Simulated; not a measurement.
Mo2N (anti-anatase, I4_1/amd) is relaxed with PBEsol (plane waves, PAW). What lattice parameters of the conventional cell result?

a = 4.214 Å, c = 7.951 Å.

Give the free coordinates with the occupied sites.

In one choice of origin and axes:

```tsv
atom	site	symmetry	x	y	z
Mo	8e	2mm.	0.0000	0.0000	0.2393
N	4b	-4m2	0.0000	0.0000	0.5000
```

Is it a metal or does it have a gap at this level?

No gap at this level.

The workflow started from a Materials Project entry (that database holds measured and hypothetical structures alike); the Crystallography Open Database files this formula in space group No. 141, but the cells were not matched. Whether it is the stable phase at ambient conditions was not checked. The PBEsol relaxation kept the symmetry of its start; of distortions, only those at the zone centre were tested, and some modes there are weakly imaginary. No spin polarisation was allowed. Scalar-relativistic: spin–orbit coupling is off unless named, which matters more the heavier the elements.

Potentials: the earlier of the program's two PAW sets. The files were generated under PBE; for other functionals the program regenerates the frozen cores, and for LDA and PBEsol the local potential too.
